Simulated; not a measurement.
Starting cell, GeP₃ (space group R-3m):

```
CELL_PARAMETERS angstrom
      7.00812     4.04614     6.25953
     -3.50406     2.02307     3.12976
      0.00000    -4.04614     3.12976
ATOMIC_POSITIONS crystal
  Ge 0.36829 0.73657 0.73657
  Ge 0.86829 0.73657 0.73657
  Ge 0.13171 0.26343 0.26343
  Ge 0.63171 0.26343 0.26343
  P  0.10917 0.21835 0.74246
  P  0.60917 0.21835 0.74246
  P  0.39083 0.78165 0.25754
  P  0.89083 0.78165 0.25754
  P  0.37123 0.21835 0.21835
  P  0.87123 0.21835 0.21835
  P  0.12877 0.78165 0.78165
  P  0.62877 0.78165 0.78165
  P  0.10917 0.74246 0.21835
  P  0.60917 0.74246 0.21835
  P  0.39083 0.25754 0.78165
  P  0.89083 0.25754 0.78165
```

The atoms are displaced by Q × the pattern below (from a DFPT mode at L = (0.5, 0.0, 0.0), largest move 1; Q in Å), at fixed cell. (q is in reciprocal vectors of the primitive cell; the cell shown is doubled to hold the pattern.)

```json
[
 {"atom": "Ge1", "x": "0.500", "y": "-0.866", "z": "0.000"},
 {"atom": "Ge2", "x": "-0.500", "y": "0.866", "z": "0.000"},
 {"atom": "Ge3", "x": "-0.500", "y": "0.866", "z": "0.000"},
 {"atom": "Ge4", "x": "0.500", "y": "-0.866", "z": "0.000"},
 {"atom": "P5", "x": "-0.392", "y": "0.766", "z": "-0.055"},
 {"atom": "P6", "x": "0.392", "y": "-0.766", "z": "0.055"},
 {"atom": "P7", "x": "0.392", "y": "-0.766", "z": "0.055"},
 {"atom": "P8", "x": "-0.392", "y": "0.766", "z": "-0.055"},
 {"atom": "P9", "x": "0.351", "y": "-0.609", "z": "0.000"},
 {"atom": "P10", "x": "-0.351", "y": "0.609", "z": "0.000"},
 {"atom": "P11", "x": "-0.351", "y": "0.609", "z": "0.000"},
 {"atom": "P12", "x": "0.351", "y": "-0.609", "z": "0.000"},
 {"atom": "P13", "x": "-0.467", "y": "0.722", "z": "0.055"},
 {"atom": "P14", "x": "0.467", "y": "-0.722", "z": "-0.055"},
 {"atom": "P15", "x": "0.467", "y": "-0.722", "z": "-0.055"},
 {"atom": "P16", "x": "-0.467", "y": "0.722", "z": "0.055"}
]
```

These are LDA (plane waves to 420 eV, PAW, scalar-relativistic) values and carry that method's errors. k mesh 5×9×9 (Γ-centred), Fermi-Dirac smearing 0.05 eV. E stands for the smeared free energy. With partly filled bands, energies and forces of such displacements shift with the k mesh and the smearing. GeP3 was relaxed with its symmetry unable to fall. The zero of ΔE is the undisplaced structure. The last digit holds for this mesh only.

```json
[
 {"Q (Å)": "-0.2800", "ΔE (meV/cell)": "525.5"},
 {"Q (Å)": "-0.2333", "ΔE (meV/cell)": "370.1"},
 {"Q (Å)": "-0.1867", "ΔE (meV/cell)": "239.5"},
 {"Q (Å)": "-0.1400", "ΔE (meV/cell)": "135.9"},
 {"Q (Å)": "-0.0933", "ΔE (meV/cell)": "withheld"},
 {"Q (Å)": "-0.0467", "ΔE (meV/cell)": "15.2"},
 {"Q (Å)": "0.0000", "ΔE (meV/cell)": "0.0"},
 {"Q (Å)": "0.0467", "ΔE (meV/cell)": "15.2"},
 {"Q (Å)": "0.0933", "ΔE (meV/cell)": "withheld"},
 {"Q (Å)": "0.1400", "ΔE (meV/cell)": "135.9"},
 {"Q (Å)": "0.1867", "ΔE (meV/cell)": "239.5"},
 {"Q (Å)": "0.2333", "ΔE (meV/cell)": "370.1"},
 {"Q (Å)": "0.2800", "ΔE (meV/cell)": "525.5"}
]
```

Q: Fit an even polynomial form (powers 2, 4) to the given rows and predict ΔE at Q = 0.0933.

A: Least squares on the 11 given rows: ΔE = (7011)·Q² + (-3918)·Q⁴, in meV/cell with Q in Å; root-mean-square residual 0.08 meV/cell. At 0.0933 the fit gives 60.7 meV/cell; the calculation gives 60.7 meV/cell, the same to the digits shown. The quadratic term alone would give 61.0 meV/cell.

(A displaced cell: forces are minus the slopes of the energy, force constants its curvatures, and phonons follow from these.)
